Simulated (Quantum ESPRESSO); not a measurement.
## LiBeH3 (changed cell): field gradients at the nuclei

```
BeLiH3
1.0
    4.61492    -1.91032     0.00000
    4.61492     1.91032     0.00000
   -0.88801     0.00000     5.11529
Li Be H
2 2 6
Direct
  0.19195   0.05601   0.36909
  0.94399   0.80805   0.63091
  0.34383   0.10077   0.85028
  0.89923   0.65617   0.14972
  0.14106   0.01397   0.72350
  0.98603   0.85894   0.27650
  0.37905   0.26393   0.67230
  0.73607   0.62095   0.32770
  0.26045   0.26578   0.11391
  0.73422   0.73955   0.88609
```
The cell was made here from a computed Materials Project entry: strained by -2 % along the unique axis and by +1 % across it, atoms relaxed (PBE without dispersion, pw.x of a modified build of Quantum ESPRESSO, symmetry kept). The parent is LiBeH3 in C2; whether this form has been observed was not checked. Stability against distortions was not tested.

Convention: |Vzz| is the largest principal value, η_Q = (Vxx − Vyy)/Vzz, |C_Q| = |eQVzz/h|. Cores are frozen. Against all-electron runs on small test molecules, this scheme's |Vzz| missed by −3 to +1 % on H. Be had no test against all-electron runs. The structure is static (0 K, no zero-point motion).

Quadrupole moments taken as inputs (sizes, barn, from the tables of PySCF and pymatgen): ⁷Li 0.0401, ⁹Be 0.0529, ²H 0.00286.

What do the calculations give at each independent site (field gradients by a PBE PAW density (pw.x of Quantum ESPRESSO, JTH datasets) with the all-electron reconstruction of Petrilli and co-workers, 30 Ha, k-mesh 6×6×5 through Γ)?


```
site              site symmetry  Vzz (a.u.)   η_Q       ∣C_Q∣ (MHz)
----------------  -------------  ----------  ----  ----------------
Li (atoms 1, 2)               1  under 0.02     –  under 0.19 (⁷Li)
Be (atoms 3, 4)               1       0.046  0.60        0.57 (⁹Be)
H1 (atoms 5, 6)               1       0.117  0.20        0.079 (²H)
H2 (atoms 7, 8)               1       0.078  0.38        0.053 (²H)
H3 (atoms 9, 10)              1       0.110  0.63        0.074 (²H)
```
